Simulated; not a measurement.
Total density of states per atom from DFT-PBEsol with PAW potentials, in 0.25 eV bins, energy from the Fermi level:

```tsv
E (eV)	states/eV/atom
-7.85	0.00
-7.60	0.00
-7.35	0.00
-7.10	0.00
-6.85	0.00
-6.60	0.01
-6.35	0.10
-6.10	0.48
-5.85	0.54
-5.60	0.55
-5.35	0.61
-5.10	0.57
-4.85	0.65
-4.60	0.71
-4.35	1.04
-4.10	0.82
-3.85	0.70
-3.60	0.60
-3.35	0.46
-3.10	0.30
-2.85	0.32
-2.60	0.49
-2.35	0.46
-2.10	0.44
-1.85	0.54
-1.60	0.60
-1.35	0.82
-1.10	0.71
-0.85	0.81
-0.60	0.55
-0.35	0.32
-0.10	0.21
0.15	0.03
0.40	0.03
0.65	0.04
0.90	0.05
1.15	0.09
1.40	0.21
1.65	0.31
1.90	0.43
2.15	0.46
2.40	0.58
2.65	0.90
2.90	1.13
3.15	1.50
3.40	2.77
3.65	4.83
```

Pick the material that matches.
A) LaWN3, P4mm (La on 1b, W on 1a, N on 2c, N on 1a)
B) MoN, rock salt
C) W, diamond
D) AlN, rock salt

A, LaWN3, P4mm (La on 1b, W on 1a, N on 2c, N on 1a). Within 0.5 eV of the Fermi level: N 2p 81 %, W 5d 7 %, La 5d 6 %. Projections are on Löwdin-orthogonalised atomic valence shells; empty p or d shells of many metals are not among them.

The first step of the workflow began from a Materials Project structure, measured or hypothetical; the Crystallography Open Database copy checked does not list it. Whether it is the stable phase at ambient conditions was not checked. Symmetry was held in the PBEsol relaxation; whether a distortion lowers the energy is not shown. No spin polarisation was allowed. Scalar-relativistic: spin–orbit coupling is off unless named, which matters more the heavier the elements.

Potentials: the later of the program's two PAW sets.
